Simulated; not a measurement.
**Sb₂Se₃: field gradients at two levels of theory**

Cell: a structure deposited in the COD, ions relaxed with PBE at fixed cell.

Space group Pnma (No. 62); a = 11.7700, b = 3.9620, c = 11.6200 Å.

| site | Wyckoff | site symmetry | x | y | z |
| --- | --- | --- | --- | --- | --- |
| Sb1 | 4c | .m. | 0.0256 | 0.2500 | 0.3284 |
| Sb5 | 4c | .m. | 0.1488 | 0.7500 | 0.0391 |
| Se9 | 4c | .m. | 0.0554 | 0.2500 | 0.8689 |
| Se13 | 4c | .m. | 0.1289 | 0.7500 | 0.4475 |
| Se17 | 4c | .m. | 0.2152 | 0.2500 | 0.1958 |

One atom of each set is listed.

First run. Level of theory: DFT, PBE, plane waves and PAW, scalar-relativistic, 420 eV cutoff, Γ-centred 3×7×3 k-points, Fermi–Dirac smearing 0.02 eV.

```json
{"site": "Sb1", "V_zz (10²¹ V/m²)": "-10.43", "η": "0.50"}
{"site": "Sb5", "V_zz (10²¹ V/m²)": "-13.74", "η": "0.02"}
{"site": "Se9", "V_zz (10²¹ V/m²)": "15.27", "η": "0.95"}
{"site": "Se13", "V_zz (10²¹ V/m²)": "-26.4", "η": "0.12"}
{"site": "Se17", "V_zz (10²¹ V/m²)": "7.57", "η": "0.55"}
```

Second run. The same atoms and settings, except that the functional is r2SCAN and the cutoff is 500 eV.

**Question.** What does the second run give?

**Answer.** 

```json
{"site": "Sb1", "V_zz": "-11.58", "η": "0.49", "change of V_zz": "-1.15"}
{"site": "Sb5", "V_zz": "-15.33", "η": "0.04", "change of V_zz": "-1.59"}
{"site": "Se9", "V_zz": "16.53", "η": "0.89", "change of V_zz": "+1.26"}
{"site": "Se13", "V_zz": "-27.8", "η": "0.14", "change of V_zz": "-1.41"}
{"site": "Se17", "V_zz": "7.85", "η": "0.64", "change of V_zz": "+0.28"}
```

The largest change of V_zz is on Sb5, from -13.74 to -15.33. In per cent, |V_zz| changes by +11 to +12 on Sb, +4 to +8 on Se (all sites that start above 0.5).

Without spin–orbit coupling (the program notes it for Sb) the gradients can shift by some per cent, and by up to a factor of two, as the program warns. With these PAW files V_zz is typically within 2 to 3 % of all-electron values, but misses above 10 % occur on Sb.
For the second run: The largest force is 0.3 eV/Å, so the atoms aren't at the calculated equilibrium and relaxing them would move these values.

Timing: of two timed runs behind this (inputs of 20 atoms), the shorter took 93 s of wall time and the longer 2.8 min, on 2 threads of Intel Xeon Platinum 8488C (Sapphire Rapids). Launch command: `dft run input.yaml --threads 2 --pin off --max-ram 5120MiB --backend cpu --events-out ev --progress --plain --runs-dir out`. The hosts were shared with other jobs. The program was a development build.
